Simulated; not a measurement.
HfO₂ in space group P4_2/nmc (No. 137; Hf on 2a, O on 4d) under volume change, plane-wave PAW PBEsol, shape and atoms relaxed at each volume.

```json
[
 {"V (Å³/atom)": "9.973", "E − E(relaxed) (meV/atom)": "66.6", "P (GPa)": "23.92", "gap on the k-mesh (eV)": "4.36"},
 {"V (Å³/atom)": "10.302", "E − E(relaxed) (meV/atom)": "27.6", "P (GPa)": "14.39", "gap on the k-mesh (eV)": "4.42"},
 {"V (Å³/atom)": "10.631", "E − E(relaxed) (meV/atom)": "6.5", "P (GPa)": "6.50", "gap on the k-mesh (eV)": "4.49"},
 {"V (Å³/atom)": "10.960", "E − E(relaxed) (meV/atom)": "0.0", "P (GPa)": "0.00", "gap on the k-mesh (eV)": "4.57"},
 {"V (Å³/atom)": "11.288", "E − E(relaxed) (meV/atom)": "5.6", "P (GPa)": "-5.30", "gap on the k-mesh (eV)": "4.58"},
 {"V (Å³/atom)": "11.617", "E − E(relaxed) (meV/atom)": "21.0", "P (GPa)": "-9.51", "gap on the k-mesh (eV)": "4.60"},
 {"V (Å³/atom)": "11.946", "E − E(relaxed) (meV/atom)": "44.0", "P (GPa)": "-12.81", "gap on the k-mesh (eV)": "4.62"}
]
```

### Question
What does a third-order Birch–Murnaghan fit give for V₀, B₀ and B′?

### Answer
V₀ = 10.96 Å³/atom, B₀ = 193 GPa, B′ = 5.9.

### Question
How does the gap respond to pressure near equilibrium?

### Answer
It falls under compression, from 4.57 eV at 0.00 GPa to 4.49 eV at 6.50 GPa, but barely changes under expansion (4.58 eV at -5.30 GPa). The slope changes close to the equilibrium volume, so no single pressure coefficient describes both sides (for the gap sampled on this mesh).

This is a known high-temperature phase of the composition, computed here at zero temperature. The PBEsol relaxation kept the symmetry of its start; its stability against distortions is not shown here. The run is not spin-polarised. Scalar-relativistic: spin–orbit coupling is off unless named, which matters more the heavier the elements.

Potentials: the earlier of the program's two PAW sets. The files were generated under PBE; for other functionals the program regenerates the frozen cores, and for LDA and PBEsol the local potential too.
